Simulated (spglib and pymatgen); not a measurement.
```cif
data_CNb2S2
_chemical_formula_sum 'Nb2 C1 S2'
_space_group_name_H-M_alt 'P-3m1'
_space_group_IT_number 164
_space_group_name_Hall '-P 3 2"'
_cell_length_a 3.28996
_cell_length_b 3.28996
_cell_length_c 9.32907
_cell_angle_alpha 90.000
_cell_angle_beta 90.000
_cell_angle_gamma 120.000
loop_
_atom_site_label
_atom_site_type_symbol
_atom_site_symmetry_multiplicity
_atom_site_Wyckoff_symbol
_atom_site_fract_x
_atom_site_fract_y
_atom_site_fract_z
_atom_site_occupancy
Nb1 Nb 2 d 0.33333 0.66667 0.12841 1
C1 C 1 a 0.00000 0.00000 0.00000 1
S1 S 2 d 0.66667 0.33333 0.30507 1
```

Question: How many optical modes are there at Γ, of which symmetry, and which show in IR and Raman spectra?

Answer: Point group -3m, 5 atoms in the primitive cell, 15 modes. Γ = 2A1g + 2Eg + 3A2u + 3Eu. Acoustic: A2u + Eu. IR active: 2A2u + 2Eu. Raman active: 2A1g + 2Eg. Silent: none. (Labels as in phonopy's character tables, standard setting.)

Question: Can this crystal be polar, piezoelectric or chiral, and how many independent tensor components has it?

Answer: 
- Point group = -3m
- Centre of inversion = yes
- Chiral (Sohncke) group = no
- Spontaneous polarisation = forbidden
- Dielectric tensor = 2 independent; non-zero ε11, ε22, ε33
- Piezoelectric tensor = all zero
- Elastic tensor = 6 independent; non-zero C11, C12, C13, C14, C22, C23, C24, C33, C44, C55, C56, C66

(Cartesian frame: a along x, b in the xy plane; Voigt indices.)

Coordinates from mp-5745 of the Materials Project (computed, not measured). By spglib and pymatgen, symprec 0.01 Å.
